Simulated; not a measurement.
Total density of states per atom from the unnamed program at the PBEsol level (PAW), in 0.25 eV bins, energy from the Fermi level:

(E (eV), states/eV/atom): (-7.85, 0.11); (-7.60, 0.20); (-7.35, 0.30); (-7.10, 0.48); (-6.85, 0.59); (-6.60, 0.66); (-6.35, 0.69); (-6.10, 0.43); (-5.85, 0.19); (-5.60, 0.53); (-5.35, 0.81); (-5.10, 1.01); (-4.85, 1.97); (-4.60, 1.25); (-4.35, 0.87); (-4.10, 0.67); (-3.85, 0.52); (-3.60, 0.32); (-3.35, 0.17); (-3.10, 0.12); (-2.85, 0.11); (-2.60, 0.13); (-2.35, 0.16); (-2.10, 0.21); (-1.85, 0.28); (-1.60, 0.39); (-1.35, 0.49); (-1.10, 0.58); (-0.85, 0.70); (-0.60, 0.92); (-0.35, 0.90); (-0.10, 1.38); (0.15, 1.82); (0.40, 2.18); (0.65, 2.12); (0.90, 0.36); (1.15, 1.46); (1.40, 0.89); (1.65, 0.66); (1.90, 0.65); (2.15, 0.61); (2.40, 0.66); (2.65, 0.65); (2.90, 0.76); (3.15, 0.77); (3.40, 0.59); (3.65, 0.42); (3.90, 0.46); (4.15, 0.54); (4.40, 0.59); (4.65, 0.64)

Task: Which of these materials gives this?
(A) TaTe, rock salt
(B) TaSnO, P4/nmm (Ta on 2c, Sn on 2a, O on 2c)
(C) MoPt, rock salt
(D) Ta2BN, R-3m (Ta on 6c, N on 3b, B on 3a)

Result: A, TaTe, rock salt. Within 0.5 eV of the Fermi level: Ta 5d 80 %, Ta 6s 10 %. Projections are on Löwdin-orthogonalised atomic valence shells; empty p or d shells of many metals are not among them.

Space group Fm-3m (rock salt). The start of the workflow was typed in or built on a structure type; neither database checked (COD, Materials Project) lists it. Its standing as an ambient phase is unchecked. The PBEsol relaxation kept the symmetry of its start. At this level the phase is mechanically unstable. The run is not spin-polarised. Its formation energy is positive at this level. With an odd number of electrons in the cell and no spin polarisation, the count alone makes it a metal. Spin–orbit coupling is left out wherever it is not named.

Potentials: the earlier of the program's two PAW sets. The files were generated under PBE; for other functionals the program regenerates the frozen cores, and for LDA and PBEsol the local potential too.
